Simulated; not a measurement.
LiTaO₃:
```
LiTaO3
1.0
    2.56788     1.48256     4.59858
   -2.56788     1.48256     4.59858
    0.00000    -2.96513     4.59858
Li Ta O
2 2 6
Cartesian
  0.00000   0.00000   3.89933
  0.00000   0.00000  10.79719
  0.00000   0.00000  13.78926
  0.00000   0.00000   6.89140
  1.00352  -1.31859   7.84521
 -1.64369  -0.20978   7.84521
  0.64017   1.52836   7.84521
 -0.64017  -1.43676   5.54592
  1.56436   0.16398   5.54592
 -0.92419   1.27278   5.54592
```

The unnamed program at the r²SCAN level (PAW) gives a gap of 4.36 eV without spin–orbit coupling, maximum off the standard path, at k = (0.146, 0.146, 0.177), minimum at Γ.

### Question
What happens when spin–orbit coupling is switched on?

### Answer
The gap falls by 0.13 eV, to 4.23 eV; maximum on the Γ–T line, 33 % of the way from Γ, minimum on the Γ–T line, 4 % of the way from Γ.

Space group R3c. Symmetry was held in the r²SCAN relaxation; of distortions, only those at the zone centre were tested. The run is not spin-polarised.

Potentials: the earlier of the program's two PAW sets.
